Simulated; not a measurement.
A starting guess for Sn:

```yaml
crystal:
  lattice:
    - [-4.20210, 4.20210, 4.20210]
    - [4.20210, -4.20210, 4.20210]
    - [4.20210, 4.20210, -4.20210]
  atoms:
    - { symbol: Sn, position: [0.20060, 0.20060, 0.20060] }
    - { symbol: Sn, position: [0.50000, 0.00000, 0.29940] }
    - { symbol: Sn, position: [0.29940, 0.50000, 0.00000] }
    - { symbol: Sn, position: [0.00000, 0.29940, 0.50000] }
    - { symbol: Sn, position: [0.79940, 0.79940, 0.79940] }
    - { symbol: Sn, position: [0.50000, 0.00000, 0.70060] }
    - { symbol: Sn, position: [0.70060, 0.50000, 0.00000] }
    - { symbol: Sn, position: [0.00000, 0.70060, 0.50000] }
```

Question: What pressure and largest force component does the unnamed program at the PBE level (PAW) find here?

Answer: -2.9 GPa and 0.03 eV/Å.

Question: Cell and atoms are relaxed under the start's symmetry. What changes?

Answer: The volume shrinks by 10.2 % and the energy changes by -39 meV/atom; space group Ia-3. Structure at the end of this first relaxation, on a coarse k-mesh:
```yaml
crystal:
  lattice:
    - [-4.05380, 4.05380, 4.05380]
    - [4.05380, -4.05380, 4.05380]
    - [4.05380, 4.05380, -4.05380]
  atoms:
    - { symbol: Sn, position: [0.20569, 0.20569, 0.20569] }
    - { symbol: Sn, position: [0.50000, 0.00000, 0.29431] }
    - { symbol: Sn, position: [0.29431, 0.50000, 0.00000] }
    - { symbol: Sn, position: [0.00000, 0.29431, 0.50000] }
    - { symbol: Sn, position: [0.79431, 0.79431, 0.79431] }
    - { symbol: Sn, position: [0.50000, 0.00000, 0.70569] }
    - { symbol: Sn, position: [0.70569, 0.50000, 0.00000] }
    - { symbol: Sn, position: [0.00000, 0.70569, 0.50000] }
```

The start of the workflow was typed in or built on a structure type; neither database checked (COD, Materials Project) lists it. It is not the phase usual at ambient conditions (space group No. 141). The PBE relaxation kept the symmetry of its start; its stability against distortions is not shown here. Spin–orbit coupling is left out wherever it is not named.

Potentials: the earlier of the program's two PAW sets.
